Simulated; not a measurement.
# Is this MnC6 stable against decomposition?

All numbers below come from an electronic-structure code, DFT PBE, scalar-relativistic, plane waves, PAW. All cells share a 420 eV cutoff and Γ-centred k meshes spaced about 0.3 Å⁻¹ or finer (0.25 for metals, 2π included). Spin is collinear.

Formation energies are uncorrected and refer to the elements' standard structures at the same level.

These are static total energies at zero pressure. Weakly bound directions are ill-defined at this level, which has no dispersion term (MnC6 P6/mmm). The reference form of C is held partly by dispersion forces, which this level lacks. Another magnetic order may lie lower.

The competitors are the elements and 4 reference phases of this chemical system (from databases or known types: Mn23C6, Mn3C, Mn5C2, Mn7C3), relaxed at the same level; other known phases may be missing.

The candidate was reached from: a cell proposed by chemical analogy.

```cif
data_structure
_symmetry_space_group_name_H-M 'P6/mmm'
_symmetry_Int_Tables_number 191
_cell_length_a 4.3475
_cell_length_b 4.3475
_cell_length_c 7.9061
_cell_angle_alpha 90.000
_cell_angle_beta 90.000
_cell_angle_gamma 120.000
_cell_volume 129.41
loop_
_atom_site_label
_atom_site_type_symbol
_atom_site_symmetry_multiplicity
_atom_site_Wyckoff_symbol
_atom_site_fract_x
_atom_site_fract_y
_atom_site_fract_z
_atom_site_occupancy
Mn1 Mn 2 c 0.33333 0.66667 0.00000 1
C1 C 12 n 0.66708 0.00000 0.24369 1
```

**Question.** Into what would it decompose?

**Answer.** Its formation energy is 0.361 eV/atom. The lowest competing mixture at this composition is this:

```json
{"phase": "C", "space group": "-", "source": "element", "share of atoms": "0.8199", "ΔE_f (eV/atom)": "-0.0002"}
{"phase": "Mn23C6", "space group": "Fm-3m (No. 225)", "source": "Materials Project", "share of atoms": "0.1801", "ΔE_f (eV/atom)": "-0.082"}
```

The lowest database cell of C (-0.0002) lies slightly below the reference, hence the non-zero entry.

The mixture lies at -0.015 eV/atom, and the candidate lies 0.38 eV/atom above it. The candidate matches no cell in the subsets of the Crystallography Open Database and the Materials Project at hand. A phase this far over the hull is unlikely to be made. It holds C–C nets (shortest 1.45 Å). It carries parallel moments up to 3.0 μB.
